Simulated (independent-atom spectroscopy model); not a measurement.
k-ratios are calculated against notional pure-element standards by Monte Carlo with 8000 tracks; absorption is included, secondary fluorescence is not, and H to Be give no line.

Task: At 20 keV and take-off angle 40° a compound of density 4.784 g/cm³ gives the k-ratios Ca Kα 0.179, Fe Kα 0.486, P Kα 0.222. It holds only these elements. What is its simplest formula?

Result: The composition follows by iterating the matrix correction: CaFe₂P₂, with mass fractions Ca 18.8 %, Fe 52.3 %, P 29.0 %. The matrix corrections, mass fraction over k-ratio, are Ca 1.05, Fe 1.08, P 1.31; the escaping fractions of the generated X-rays are Ca 0.86, Fe 0.95, P 0.65.

Run: 1.0 s of CPU time on 1 thread of Intel(R) Xeon(R) Processor @ 2.60GHz (shared host), peak memory 0.87 GiB. The time includes the standards where they had not yet been cached.
